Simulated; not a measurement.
BeSnP₂, ordered on the zincblende lattice (P-4m2) with 4 atoms a cell, relaxed with r2SCAN. It is tetragonal, P-4m2 (No. 115); a = 3.860 Å, c = 5.385 Å in the conventional setting, 20.06 Å³ an atom. Be has 4 P at 2.22 Å; P has 2 Be at 2.22 Å and 2 Sn at 2.50 Å; Sn has 4 P at 2.50 Å.

The axes x, y and z are those of this cell:
```xyz
4
Lattice="3.8604 0.0000 0.0000 0.0000 3.8604 0.0000 0.0000 0.0000 5.3846" Properties=species:S:1:pos:R:3 pbc="T T T"
Be    0.0000    0.0000    0.0000
P     0.0000    1.9302    1.1003
Sn    1.9302    1.9302    2.6923
P     1.9302    0.0000    4.2843
```

Unstrained: With PBE the valence top lies at Γ and the conduction bottom at M, 0.535 eV higher; the smallest vertical gap, at Γ, is 1.276 eV. The r2SCAN gap is indirect, 0.756 eV (Γ to M), below the direct gap of 1.613 eV at Γ. With HSE06 the valence top lies at Γ and the conduction bottom at M, 1.197 eV higher; the smallest vertical gap, at Γ, is 2.050 eV. Meshes: PBE 6×6×6, r2SCAN 6×6×6, HSE06 4×4×4. Strains are changes of length per length, and xy shears are angles. After each strain the atoms were relaxed again with r2SCAN within the symmetry that the strain leaves, so tilts or polar shifts that break it weren't tested; points keep the names that they have in the unstrained zone. Values at 0 K without nuclear motion; spin polarisation is off, and the phase may be a hypothetical one.

Question: Apply uniaxial -5.46 % along x, other directions held. How far does the gap move, against the unstrained cell?

Answer: PBE: the gap goes from 0.535 to 0.051 eV (-0.484 eV); so small a gap is at the limit of these settings; with r2SCAN the top three valence levels at Γ, grouped 2+1 from the top over 428 meV, become 1+1+1 over 873 meV. r2SCAN: the gap goes from 0.756 to 0.254 eV (-0.502 eV). HSE06: the gap goes from 1.197 to 0.696 eV (-0.501 eV). The r2SCAN energy rises by 32.5 meV an atom.

Question: Apply xy shear, engineering strain (angle) -5.48 %. How far does the gap move, against the unstrained cell?

Answer: PBE: the gap goes from 0.535 to 0.341 eV (-0.194 eV); with r2SCAN the top three valence levels at Γ, grouped 2+1 from the top over 428 meV, become 1+1+1 over 599 meV. r2SCAN: the gap goes from 0.756 to 0.551 eV (-0.205 eV). HSE06: the gap goes from 1.197 to 0.989 eV (-0.208 eV). The r2SCAN energy rises by 7.6 meV an atom.

No spin-orbit coupling is included; it can move band edges with weight on the heavy atoms by tenths of an eV.

The meshes of the hybrids are coarse, so their gaps aren't converged to the digits shown.

The splittings at Γ are without spin-orbit coupling, which regroups them where it is of like size or larger.

Run times: 12 timed runs behind this (inputs of 4 atoms) needed 2.5 to 43 s of wall time each (median 14 s), on 2 to 4 threads (processor not recorded). For example: PBE single point (2 runs), 2.5 to 2.8 s each on 4 threads; r2SCAN single point (3 runs), 5 to 9.2 s each on 2 to 4 threads; PBE band structure, 9 s on 2 threads; r2SCAN relaxation, 18 s on 2 threads; PBE relaxation, 19 s on 2 threads; HSE06 single point (3 runs), 28 to 43 s each on 2 to 4 threads. The times give a sense of scale, and aren't a controlled comparison. The program was a development build.
